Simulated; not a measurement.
A run. Input:

Input:
```yaml
crystal:
  lattice:
    - [3.3147703649, 0.0, 0.0]
    - [-1.6573851825, 2.8706753437, 0.0]
    - [0.0, 0.0, 5.4463575589]
  atoms:
    - { symbol: Ti, position: [0.0, 0.0, 0.0] }
    - { symbol: S, position: [0.3333333333, 0.6666666667, 0.2609206898] }
    - { symbol: S, position: [0.6666666667, 0.3333333333, 0.7390793102] }
kpoints:
  mp_grid: { grid: [25, 25, 13] }
hamiltonian:
  xc: lda
  pseudopotentials: { kind: paw }
scf:
  occupations: { method: fermi_dirac, width: 0.1 }
elastic: { mode: relaxed_ion, stencil: two_point, amplitude: 0.005, f_tol: 0.0005 }
```

Output (shortened):

```
Pseudopotential: Ti, paw, valence charge 12
Pseudopotential: S, paw, valence charge 6
Functional definition: SPW92
Crystal: 3 atoms, lattice volume = 51.826 Å³
Basis set: ecut = 420 eV, 1039 PW (Γ)
Bands: 16, of which v1, the nominal top of the filled ones, is band 12 counted from 1 (11 counted from 0)
Symmetry: 12 space group operations
Space group: P-3m1 (ITA 164), of the structure as read, at distance tolerance 3.7e-5 Å
k-points: 767 of 8125
the search or the solves at the SCF's close seem to have found levels that the self-consistency loop had missed (the run counts 2) …
SCF 1 converged in 11 iterations: F = -4193.504180 eV  dr2 = 1.10e-14
relax step   1: F+E_penalty+E_count = -4193.50418034 eV  Δ(F+E_penalty+E_count) = +0.000e0 eV  max|allowed force component| = 1.534e-2 eV/Å  Δτ_max = 0.0000 Å  (11 SCF iters, accepted)
Crystal: 3 atoms, lattice volume = 51.826 Å³
SCF 2 converged in 10 iterations: F = -4193.504197 eV  dr2 = 4.46e-14
relax step   2: F+E_penalty+E_count = -4193.50419715 eV  Δ(F+E_penalty+E_count) = -1.681e-5 eV  max|allowed force component| = 1.597e-3 eV/Å  Δτ_max = 0.0012 Å  (10 SCF iters, accepted)
Crystal: 3 atoms, lattice volume = 51.826 Å³
SCF 3 converged in 11 iterations: F = -4193.504197 eV  dr2 = 0.0
relax step   3: F+E_penalty+E_count = -4193.50419733 eV  Δ(F+E_penalty+E_count) = -1.845e-7 eV  max|allowed force component| = 1.052e-6 eV/Å  Δτ_max = 0.0001 Å  (11 SCF iters, accepted)
Crystal: 3 atoms, lattice volume = 51.826 Å³
SCF 4 converged in 12 iterations: F = -4193.504197 eV  dr2 = 4.08e-19
Crystal: 3 atoms, lattice volume = 51.566 Å³
Basis set: ecut = 420 eV, 1015 PW (Γ)
Symmetry: 4 space group operations
k-points: 2119 of 8125
SCF 5 converged in 11 iterations: F = -4193.503483 eV  dr2 = 1.17e-14
relax step   1: F+E_penalty+E_count = -4193.50348329 eV  Δ(F+E_penalty+E_count) = +0.000e0 eV  max|allowed force component| = 4.688e-2 eV/Å  Δτ_max = 0.0000 Å  (11 SCF iters, accepted)
Crystal: 3 atoms, lattice volume = 51.566 Å³
SCF 6 converged in 9 iterations: F = -4193.503665 eV  dr2 = 5.67e-15
relax step   2: F+E_penalty+E_count = -4193.50366505 eV  Δ(F+E_penalty+E_count) = -1.818e-4 eV  max|allowed force component| = 5.962e-3 eV/Å  Δτ_max = 0.0036 Å  (9 SCF iters, accepted)
Crystal: 3 atoms, lattice volume = 51.566 Å³
SCF 7 converged in 6 iterations: F = -4193.503669 eV  dr2 = 7.16e-14
relax step   3: F+E_penalty+E_count = -4193.50366926 eV  Δ(F+E_penalty+E_count) = -4.214e-6 eV  max|allowed force component| = 2.256e-3 eV/Å  Δτ_max = 0.0005 Å  (6 SCF iters, accepted)
Crystal: 3 atoms, lattice volume = 51.566 Å³
SCF 8 converged in 10 iterations: F = -4193.503670 eV  dr2 = 5.10e-18
relax step   4: F+E_penalty+E_count = -4193.50367001 eV  Δ(F+E_penalty+E_count) = -7.525e-7 eV  max|allowed force component| = 2.144e-5 eV/Å  Δτ_max = 0.0003 Å  (10 SCF iters, accepted)
Crystal: 3 atoms, lattice volume = 51.566 Å³
SCF 9 converged in 6 iterations: F = -4193.503670 eV  dr2 = 0.0
Crystal: 3 atoms, lattice volume = 52.085 Å³
SCF 10 converged in 11 iterations: F = -4193.503298 eV  dr2 = 7.41e-15
relax step   1: F+E_penalty+E_count = -4193.50329777 eV  Δ(F+E_penalty+E_count) = +0.000e0 eV  max|allowed force component| = 4.564e-2 eV/Å  Δτ_max = 0.0000 Å  (11 SCF iters, accepted)
Crystal: 3 atoms, lattice volume = 52.085 Å³
SCF 11 converged in 9 iterations: F = -4193.503479 eV  dr2 = 7.11e-15
relax step   2: F+E_penalty+E_count = -4193.50347866 eV  Δ(F+E_penalty+E_count) = -1.809e-4 eV  max|allowed force component| = 2.129e-3 eV/Å  Δτ_max = 0.0037 Å  (9 SCF iters, accepted)
Crystal: 3 atoms, lattice volume = 52.085 Å³
SCF 12 converged in 11 iterations: F = -4193.503479 eV  dr2 = 1.03e-19
relax step   3: F+E_penalty+E_count = -4193.50347907 eV  Δ(F+E_penalty+E_count) = -4.087e-7 eV  max|allowed force component| = 6.495e-6 eV/Å  Δτ_max = 0.0002 Å  (11 SCF iters, accepted)
Crystal: 3 atoms, lattice volume = 52.085 Å³
SCF 13 converged in 6 iterations: F = -4193.503479 eV  dr2 = 0.0
Crystal: 3 atoms, lattice volume = 51.566 Å³
Basis set: ecut = 420 eV, 1003 PW (Γ)
SCF 14 converged in 11 iterations: F = -4193.503557 eV  dr2 = 1.02e-14
relax step   1: F+E_penalty+E_count = -4193.50355694 eV  Δ(F+E_penalty+E_count) = +0.000e0 eV  max|allowed force component| = 8.373e-2 eV/Å  Δτ_max = 0.0000 Å  (11 SCF iters, accepted)
Crystal: 3 atoms, lattice volume = 51.566 Å³
SCF 15 converged in 9 iterations: F = -4193.504058 eV  dr2 = 1.09e-14
relax step   2: F+E_penalty+E_count = -4193.50405760 eV  Δ(F+E_penalty+E_count) = -5.007e-4 eV  max|allowed force component| = 9.575e-4 eV/Å  Δτ_max = 0.0061 Å  (9 SCF iters, accepted)
Crystal: 3 atoms, lattice volume = 51.566 Å³
SCF 16 converged in 10 iterations: F = -4193.504058 eV  dr2 = 1.59e-19
relax step   3: F+E_penalty+E_count = -4193.50405767 eV  Δ(F+E_penalty+E_count) = -6.578e-8 eV  max|allowed force component| = 3.295e-6 eV/Å  Δτ_max = 0.0001 Å  (10 SCF iters, accepted)
Crystal: 3 atoms, lattice volume = 51.566 Å³
SCF 17 converged in 6 iterations: F = -4193.504058 eV  dr2 = 0.0
Crystal: 3 atoms, lattice volume = 52.085 Å³
SCF 18 converged in 11 iterations: F = -4193.503311 eV  dr2 = 8.07e-15
relax step   1: F+E_penalty+E_count = -4193.50331100 eV  Δ(F+E_penalty+E_count) = +0.000e0 eV  max|allowed force component| = 8.326e-2 eV/Å  Δτ_max = 0.0000 Å  (11 SCF iters, accepted)
Crystal: 3 atoms, lattice volume = 52.085 Å³
SCF 19 converged in 9 iterations: F = -4193.503818 eV  dr2 = 1.33e-14
relax step   2: F+E_penalty+E_count = -4193.50381840 eV  Δ(F+E_penalty+E_count) = -5.074e-4 eV  max|allowed force component| = 1.570e-3 eV/Å  Δτ_max = 0.0060 Å  (9 SCF iters, accepted)
Crystal: 3 atoms, lattice volume = 52.085 Å³
SCF 20 converged in 11 iterations: F = -4193.503819 eV  dr2 = 0.0
relax step   3: F+E_penalty+E_count = -4193.50381858 eV  Δ(F+E_penalty+E_count) = -1.795e-7 eV  max|allowed force component| = 5.782e-6 eV/Å  Δτ_max = 0.0001 Å  (11 SCF iters, accepted)
Crystal: 3 atoms, lattice volume = 52.085 Å³
SCF 21 converged in 6 iterations: F = -4193.503819 eV  dr2 = 0.0
Crystal: 3 atoms, lattice volume = 51.825 Å³
Basis set: ecut = 420 eV, 1025 PW (Γ)
SCF 22 converged in 9 iterations: F = -4193.503803 eV  dr2 = 7.59e-14
relax step   1: F+E_penalty+E_count = -4193.50380339 eV  Δ(F+E_penalty+E_count) = +0.000e0 eV  max|allowed force component| = 4.718e-2 eV/Å  Δτ_max = 0.0000 Å  (9 SCF iters, accepted)
Crystal: 3 atoms, lattice volume = 51.825 Å³
SCF 23 converged in 8 iterations: F = -4193.504053 eV  dr2 = 1.71e-14
relax step   2: F+E_penalty+E_count = -4193.50405312 eV  Δ(F+E_penalty+E_count) = -2.497e-4 eV  max|allowed force component| = 2.020e-2 eV/Å  Δτ_max = 0.0037 Å  (8 SCF iters, accepted)
Crystal: 3 atoms, lattice volume = 51.825 Å³
SCF 24 converged in 8 iterations: F = -4193.504107 eV  dr2 = 3.05e-14
relax step   3: F+E_penalty+E_count = -4193.50410717 eV  Δ(F+E_penalty+E_count) = -5.405e-5 eV  max|allowed force component| = 5.749e-3 eV/Å  Δτ_max = 0.0028 Å  (8 SCF iters, accepted)
Crystal: 3 atoms, lattice volume = 51.825 Å³
SCF 25 converged in 7 iterations: F = -4193.504110 eV  dr2 = 6.52e-14
relax step   4: F+E_penalty+E_count = -4193.50410956 eV  Δ(F+E_penalty+E_count) = -2.392e-6 eV  max|allowed force component| = 2.083e-5 eV/Å  Δτ_max = 0.0004 Å  (7 SCF iters, accepted)
Crystal: 3 atoms, lattice volume = 51.825 Å³
SCF 26 converged in 6 iterations: F = -4193.504110 eV  dr2 = 3.60e-19
Crystal: 3 atoms, lattice volume = 51.825 Å³
SCF 27 converged in 9 iterations: F = -4193.503807 eV  dr2 = 6.09e-14
relax step   1: F+E_penalty+E_count = -4193.50380650 eV  Δ(F+E_penalty+E_count) = +0.000e0 eV  max|allowed force component| = 4.658e-2 eV/Å  Δτ_max = 0.0000 Å  (9 SCF iters, accepted)
Crystal: 3 atoms, lattice volume = 51.825 Å³
SCF 28 converged in 8 iterations: F = -4193.504110 eV  dr2 = 2.78e-14
relax step   2: F+E_penalty+E_count = -4193.50411046 eV  Δ(F+E_penalty+E_count) = -3.040e-4 eV  max|allowed force component| = 1.135e-3 eV/Å  Δτ_max = 0.0064 Å  (8 SCF iters, accepted)
Crystal: 3 atoms, lattice volume = 51.825 Å³
SCF 29 converged in 10 iterations: F = -4193.504111 eV  dr2 = 6.99e-19
relax step   3: F+E_penalty+E_count = -4193.50411060 eV  Δ(F+E_penalty+E_count) = -1.387e-7 eV  max|allowed force component| = 9.444e-6 eV/Å  Δτ_max = 0.0001 Å  (10 SCF iters, accepted)
Crystal: 3 atoms, lattice volume = 51.825 Å³
SCF 30 converged in 6 iterations: F = -4193.504111 eV  dr2 = 0.0
SCF converged after 12 iterations
Stability not checked: this state was not tested for a lower state beside it, because too few of the mixer's solves of this state at the end of the SCF gave a …
Free energy (F): -4193.504197 eV
Harris-Foulkes:  -4193.504197 eV  (|F-HF|=9.09e-13)
Internal energy: -4193.481343 eV  (E = F + TS)
E sigma→0 (E₀):  -4193.492770 eV
Entropy (-TS):   -0.022855 eV (-7.618 meV/atom)
Fermi energy:    8.947669 eV
--- Per-component energies (eV) ---
  E_band       = -183.943960
  E_kinetic    = 489.133482
  E_local      = -1442.779243  (includes V_loc(G=0)·N_el)
  E_nonlocal   = 69.078687
  E_hartree    = 590.732678
  E_xc         = -291.193213
  E_vxc        = -299.709121  (∫ρ·V_xc dr)
  E_paw        = -2135.670313  (= ΣΔE_a)
  E_vpaw       = -181.133236  (= ΣTr[D̂ρ^β])
  E_aug_tail   = 0.000114  (compensation charges beyond the density's cutoff)
  E_ewald      = -1473.415882
  E_core_change = 0.632345  (= ΣΔE_core)
  E_smearing   = -0.022855  (= −TS)
  E_closure    = 0.000000  (closes the sum)
  Σ components = -4193.504197   (vs F -4193.504197, Δ=0.00e0)
--- Forces (eV/Å), atoms counted from 1 ---
  atom   1  Ti     0.00000000     0.00000000     0.00000000
  atom   2  S      0.00000000     0.00000000    -0.00000105
  atom   3  S      0.00000000     0.00000000     0.00000105
  max |Σ_I F_I| component: 9.25e-18 eV/Å
--- Stress (GPa, compression-positive) ---
       -0.062193       0.000000       0.000000
        0.000000      -0.062193       0.000000
        0.000000       0.000000      -0.079506
  P = ⅓ Tr σ = -0.0680 GPa (-0.680 kbar)
--- Band table (eV; the first three rows and the last of 767) ---
  k-point 0: bands = ["-47.7698", "-24.3441", "-24.2786", "-24.2786", "-5.2060", "-3.1176", "3.0396", "6.2044", "6.2044", "9.2822", "9.2841", "9.2841", "9.5540", "9.5540", "9.8280", "12.6094"]
  k-point 1: bands = ["-47.7698", "-24.3441", "-24.2786", "-24.2786", "-5.1852", "-3.1614", "3.1160", "6.2084", "6.2084", "9.0082", "9.2650", "9.2650", "9.5528", "9.5528", "10.0120", "12.6387"]
  k-point 2: bands = ["-47.7698", "-24.3442", "-24.2786", "-24.2786", "-5.1236", "-3.2850", "3.3368", "6.2197", "6.2197", "8.5035", "9.2140", "9.2140", "9.5487", "9.5487", "10.2586", "12.7196"]
  k-point 766: bands = ["-47.7482", "-24.4153", "-24.4000", "-24.3005", "-2.9701", "-2.9138", "4.1837", "4.1875", "5.0745", "5.5906", "6.7245", "6.7788", "10.3303", "10.4842", "10.6184", "12.9748"]
--- Elastic constants: 3 strain directions × 2 members + reference (group order 12) ---
  dense FFT box of the reference and of every strained cell: 24×24×40
  strains applied: 11, 33, 23; error gains …
  reference relaxed by the batch: 3 steps …
  largest displacement 1.1e-3 Å; the constants are those of the deck's cell at these positions:
  atoms:
    - { symbol: Ti, position: [0.0, 0.0, 0.0] }
    - { symbol: S, position: [0.3333333333333333, 0.6666666666666667, 0.2611242167963286] }
    - { symbol: S, position: [0.6666666666666665, 0.33333333333333337, 0.7388757832036714] }
  C = ∂σ_k/∂η_j (tension-positive GPa; Voigt order 11 22 33 23 13 12):
       154.077     30.360     14.506     -4.847      0.000      0.000
        30.360    154.077     14.506      4.847      0.000      0.000
        14.481     14.481     64.296      0.000      0.000      0.000
        -4.853      4.853      0.000     21.747      0.000      0.000
         0.000      0.000      0.000      0.000     21.747     -4.853
         0.000      0.000      0.000      0.000     -4.847     61.859
  reference stress σ⁰ (GPa):      0.062      0.062      0.080      0.000      0.000      0.000
  moduli (Voigt/Reuss/Hill, GPa): K = 54.57/44.85/49.71   G = 41.94/32.23/37.09   E = 89.10   ν = 0.201
  mechanically stable: yes (min eigenvalue of sym C = 21.17 GPa)
  strain η (Voigt 11):  stress-route row diagonal C_11 = 154.08 GPa, energy-path curvature d²(F+E_count+ΔE)/dδ²/Ω₀ = 154.07 GPa
         δ    σ_11 (GPa)             F (eV)   n_scf  n_hpsi   n_pw
    -5.000e-3      -0.7178       -4193.5036700       6  472994   1044   relax 4 steps, max|allowed force component| 2.14e-5 eV/Å
     5.000e-3       0.8230       -4193.5034791       6  472582   1044   relax 3 steps, max|allowed force component| 6.50e-6 eV/Å
  strain η (Voigt 33):  stress-route row diagonal C_33 = 64.30 GPa, energy-path curvature d²(F+E_count+ΔE)/dδ²/Ω₀ = 64.26 GPa
         δ    σ_33 (GPa)             F (eV)   n_scf  n_hpsi   n_pw
    -5.000e-3      -0.2587       -4193.5040577       6  170704   1038   relax 3 steps, max|allowed force component| 3.29e-6 eV/Å
     5.000e-3       0.3843       -4193.5038186       6  170408   1044   relax 3 steps, max|allowed force component| 5.78e-6 eV/Å
  strain η (Voigt 23):  stress-route row diagonal C_44 = 21.75 GPa, energy-path curvature d²(F+E_count+ΔE)/dδ²/Ω₀ = 21.72 GPa
         δ    σ_23 (GPa)             F (eV)   n_scf  n_hpsi   n_pw
    -5.000e-3      -0.1097       -4193.5041096       6  473355   1044   relax 4 steps, max|allowed force component| 2.08e-5 eV/Å
     5.000e-3       0.1078       -4193.5041106       6  472871   1044   relax 3 steps, max|allowed force component| 9.44e-6 eV/Å
```

Cost: about 30 core-minutes (a rough figure) on shared cores.

The LDA relaxation kept the symmetry of its start; phonons on a q-mesh show no instability. No spin polarisation was allowed. A crystal of weakly bound layers computed without a dispersion correction: the cell and the soft elastic constants depend strongly on that. As this level gives no gap, shear constants depend on the k-mesh and smearing (Fermi–Dirac, 0.1 eV here).

Potentials: the later of the program's two PAW sets.

The program is a plane-wave DFT code.
